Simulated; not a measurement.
Input:

Gd:
```cif
data_Gd2
_chemical_formula_sum 'Gd2'
_space_group_name_H-M_alt 'P 1'
_space_group_IT_number 1
_cell_length_a 3.61863
_cell_length_b 3.61863
_cell_length_c 5.79748
_cell_angle_alpha 90.000
_cell_angle_beta 90.000
_cell_angle_gamma 120.000
loop_
_space_group_symop_operation_xyz
  'x, y, z'
loop_
_atom_site_label
_atom_site_type_symbol
_atom_site_fract_x
_atom_site_fract_y
_atom_site_fract_z
_atom_site_occupancy
Gd1 Gd 0.33333 0.66667 0.50000 1
Gd2 Gd 0.66667 0.33333 0.00000 1
```
The run is spin-polarised.

This is the PBE-relaxed structure.

**Question.** All from PBE (plane waves, PAW), unless another level is named. Estimate the magnetic order.

**Answer.** antiferromagnetic.

Space group P6_3/mmc (hcp (Mg type)). The PBE relaxation kept the symmetry of its start, as lowered by the spin order. Magnetic state: antiferromagnetic, chosen from 5 collinear starts compared on coarse meshes (ties went to the first, and starts can fall back to one state), not a proven ground state. Textbook magnetic order: ferromagnetic. The 4f shell is in the valence, and the state reached may lie above the lowest one. No Hubbard U is applied. Scalar-relativistic: spin–orbit coupling is off unless named, which matters more the heavier the elements.

Potentials: the earlier of the program's two PAW sets.
